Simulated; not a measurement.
Monolayer ZrAs₄Ge₂ (MA2Z4 (octahedral core, outer Z over the far inner Z)-type, P-3m1 in the vacuum cell, 7 atoms) under equal strain ε along x and y, atoms relaxed, PBE in a plane-wave PAW code. Strained cells keep size and symmetry, so buckling is not allowed; words on stability below refer to the unstrained layer.

```tsv
ε (%)	tension xx (N/m)
-4	-6.98
-2	-3.18
0	0.00
2	2.85
4	?
```

Q: Fit the shown tensions and predict the withheld one.

A: A parabola gives σ = 0.04 + 151.5ε + (-594)ε² N/m, whose slope estimates C11 + C12. At ε = 0.04 that is 5.15 N/m. The run itself gave 5.34 N/m.

The layer was typed in or built on a layer type; whether it exists free-standing was not checked. The cell was relaxed with PBE under the symmetry of its start; whether a distortion lowers the energy is not shown. No spin polarisation was allowed.

Potentials: the later of the program's two PAW sets.
